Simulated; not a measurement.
**How far is this ZnSeO₃ from the hull?**

These are results of DFT PBE, scalar-relativistic, plane waves, PAW, not measurements. Settings: cutoff 420 eV, Γ-centred meshes spaced at most about 0.3 Å⁻¹ (2π included), Gaussian smearing. No spin polarisation.

The zero of energy is the elements' standard structures at the same level (O₂ as a molecule); no fitted shifts are applied.

Temperature and zero-point effects are left out. The reference form of Se is held partly by dispersion forces, which this level lacks.

The competitors are the elements and 11 reference phases of this chemical system (from databases or known types, among them Se2O5, SeO2, SeO3, Zn5O12, ZnO, ZnO2, ZnSe, ZnSe2), relaxed at the same level; other known phases may be missing.

The candidate was reached from: ZrPbO3 type (Amm2).

```cif
data_structure
_symmetry_space_group_name_H-M 'Amm2'
_symmetry_Int_Tables_number 38
_cell_length_a 3.1749
_cell_length_b 5.8782
_cell_length_c 7.8175
_cell_angle_alpha 90.000
_cell_angle_beta 90.000
_cell_angle_gamma 90.000
_cell_volume 145.90
loop_
_atom_site_label
_atom_site_type_symbol
_atom_site_symmetry_multiplicity
_atom_site_Wyckoff_symbol
_atom_site_fract_x
_atom_site_fract_y
_atom_site_fract_z
_atom_site_occupancy
Zn1 Zn 2 b 0.50000 0.50000 0.02836 1
Se1 Se 2 a 0.00000 0.50000 0.65574 1
O1 O 4 e 0.50000 0.22435 0.16559 1
O2 O 2 a 0.00000 0.50000 0.87772 1
```

Task: Is it stable, and against what?

Result: Not the lowest form: another structure of the same formula lies lower. Its formation energy is -0.849 eV/atom. The lowest competing phase at this composition is this:

```json
{"phase": "ZnSeO3", "space group": "Pbca (No. 61)", "source": "Materials Project", "share of atoms": "1.0000", "ΔE_f (eV/atom)": "-1.071"}
```

The candidate lies 0.22 eV/atom above this phase. The candidate matches no cell in the subsets of the Crystallography Open Database and the Materials Project at hand. A phase this far over the hull is unlikely to be made.
